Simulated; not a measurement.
Problem. Monolayer PtSe$_{2}$ (puckered pentagonal (PdSe2)-type, P2_1/c in the vacuum cell, 6 atoms) is relaxed with the unnamed program at the r²SCAN+D4 level (PAW). What in-plane lattice and thickness result?

Solution. a = 5.660 Å, b = 5.841 Å; 1.51 Å between the outermost nuclei.

Band gap: 1.84 eV (indirect). Valence-band maximum: on the Γ–X line, 82 % of the way from Γ. Conduction-band minimum: on the Y–Γ line, 38 % of the way from Y. Electron effective mass, in the valley on the Y–Γ line, 38 % of the way from Y: 1.3 along x, 0.43 along y (mₑ). Hole effective mass, in the valley on the Γ–X line, 82 % of the way from Γ: 0.53 along x, 1.1 along y (mₑ). Electron effective mass with spin–orbit coupling, in the valley on the Y–Γ line, 39 % of the way from Y: 1.2 along x, 0.44 along y (mₑ). Hole effective mass with spin–orbit coupling, in the valley on the Γ–X line, 82 % of the way from Γ: 0.58 along x, 1.3 along y (mₑ). Gap with spin–orbit coupling: 1.78 eV. Bader charges: Pt +0.02, Se -0.01 e.

The layer was typed in or built on a layer type; whether it exists free-standing was not checked. Symmetry was held in the r²SCAN+D4 relaxation; whether a distortion lowers the energy is not shown. The run is not spin-polarised. Scalar-relativistic: spin–orbit coupling is off unless named, which matters more the heavier the elements.

Potentials: the later of the program's two PAW sets.
